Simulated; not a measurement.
**Data sheet: WO3 (DFT)**

WO3:
```yaml
crystal:
  lattice:
    - [15.65137, 0.00000, 0.00000]
    - [0.00000, 3.73043, 0.00000]
    - [0.00000, 0.00000, 3.77286]
  atoms:
    - { symbol: W, position: [0.59496, 0.25000, 0.47454] }
    - { symbol: W, position: [0.40504, 0.75000, 0.52546] }
    - { symbol: W, position: [0.90504, 0.75000, 0.97454] }
    - { symbol: W, position: [0.09496, 0.25000, 0.02546] }
    - { symbol: O, position: [0.70270, 0.25000, 0.48527] }
    - { symbol: O, position: [0.29730, 0.75000, 0.51473] }
    - { symbol: O, position: [0.79730, 0.75000, 0.98527] }
    - { symbol: O, position: [0.20270, 0.25000, 0.01473] }
    - { symbol: O, position: [0.43815, 0.25000, 0.49791] }
    - { symbol: O, position: [0.56185, 0.75000, 0.50209] }
    - { symbol: O, position: [0.06185, 0.75000, 0.99791] }
    - { symbol: O, position: [0.93815, 0.25000, 0.00209] }
    - { symbol: O, position: [0.57721, 0.25000, 0.99062] }
    - { symbol: O, position: [0.42279, 0.75000, 0.00938] }
    - { symbol: O, position: [0.92279, 0.75000, 0.49062] }
    - { symbol: O, position: [0.07721, 0.25000, 0.50938] }
```

Space group Pnma (No. 62); conventional cell a = 15.651 Å, b = 3.730 Å, c = 3.773 Å, α = β = γ = 90.00°.

Method: plane-wave PAW PBEsol. Structure relaxed to zero pressure with the same functional. Other levels are named where they apply.

**Cell and energy**

```
Item                                                          Result
-----------------------------------------------------  -------------
Volume per atom                                             13.77 Å³
Density                                                   6.99 g/cm³
Formation energy from the elements (no fitted shifts)  -2.07 eV/atom
```

**Electronic structure**

```
Property                                                                                                 Result
----------------------------------------  ---------------------------------------------------------------------
Band gap                                                                                     1.12 eV (indirect)
Valence-band maximum                      at T (k = 0.000, 0.500, 0.500 in fractions of the reciprocal vectors)
Conduction-band minimum                                                                                    at Γ
Smallest direct gap on the standard path                                                                2.04 eV
Electron effective mass                                                    0.22, 0.29, 19 mₑ (principal values)
```

**Magnetism**

```
Property                                           Value
--------------  ----------------------------------------
Magnetic order  non-magnetic (starting moments vanished)
```

The start of the workflow was typed in or built on a structure type; the Crystallography Open Database files this formula in space group No. 62, but the cells were not matched. Whether it is the stable phase at ambient conditions was not checked. The cell was relaxed with PBEsol under the symmetry of its start; its stability against distortions is not shown here. The workflow began spin-polarised and lost its moments. No Hubbard U is applied. A crystal of weakly bound layers computed without a dispersion correction: the cell and the soft elastic constants depend strongly on that. The references are the lowest solids computed at this level, not always the standard phases (solids in place of the gases). Spin–orbit coupling is left out wherever it is not named.

Potentials: the earlier of the program's two PAW sets. The files were generated under PBE; for other functionals the program regenerates the frozen cores, and for LDA and PBEsol the local potential too.
